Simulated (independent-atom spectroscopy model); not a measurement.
**Na₂TiF₆: X-ray fluorescence**

Material: Na₂TiF₆, density 2.849 g/cm³ (from a DFT-relaxed cell). Simulated primary fluorescence of a thick homogeneous sample (Sherman equation, xraylib cascade cross sections); no secondary enhancement or detector response. Only a fixed set of main lines is modelled (Kα, Kβ; from Sc Lℓ, Lη, Lα, Lβ1-4,6,15, Lγ1-3; from Gd Mα and Mβ, which are rough), and Siegbahn partners within 80 eV are merged at their weighted mean. Lines under 1 keV or 0.3 % are left out.

Conditions: 22.163 keV photons, incidence 90°, take-off 30° from the surface.

```
energy (keV)  assignment  relative intensity  depth (μm)
       4.509    Ti Kα1,2               100.0          16
       4.932    Ti Kβ1,3                16.8          20
```

The depth is the 1/e sampling depth of each line in this geometry.

No peak is listed for Na, F: its lines are not excited, lie outside the range or fall under the cut.
